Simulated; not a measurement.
Each is relaxed and computed with r²SCAN in a plane-wave PAW code. Which is the only metal?
A) Zn3InGaO6, R3m (Pearson symbol hR11)
B) AlInSb2, P-4m2 (Al on 1a, In on 1c, Sb on 2g)
C) InSb, P6_422 (In on 3c, Sb on 3d)
D) InGaP2, R3m (In on 3a, Ga on 3a, P on 3a, P on 3a)

C, InSb, P6_422 (In on 3c, Sb on 3d). InSb: metal; AlInSb2: gap 0.95 eV (direct); Zn3InGaO6: gap 1.56 eV (direct); InGaP2: gap 1.09 eV (direct). Typed or built starts, not in the databases checked: InSb, P6_422 (In on 3c, Sb on 3d). Not the usual ambient phase: InSb, P6_422 (In on 3c, Sb on 3d). Standing as an ambient phase not checked: AlInSb2, P-4m2 (Al on 1a, In on 1c, Sb on 2g); Zn3InGaO6, R3m (Pearson symbol hR11); InGaP2, R3m (In on 3a, Ga on 3a, P on 3a, P on 3a). Perhaps ordered models of mixed-site phases: AlInSb2, P-4m2 (Al on 1a, In on 1c, Sb on 2g); InGaP2, R3m (In on 3a, Ga on 3a, P on 3a, P on 3a). All cells were relaxed under the symmetry of their starts (and spin orders); stability against distortions was not tested throughout. Spin–orbit coupling is left out wherever it is not named.

Potentials: the later of the program's two PAW sets.
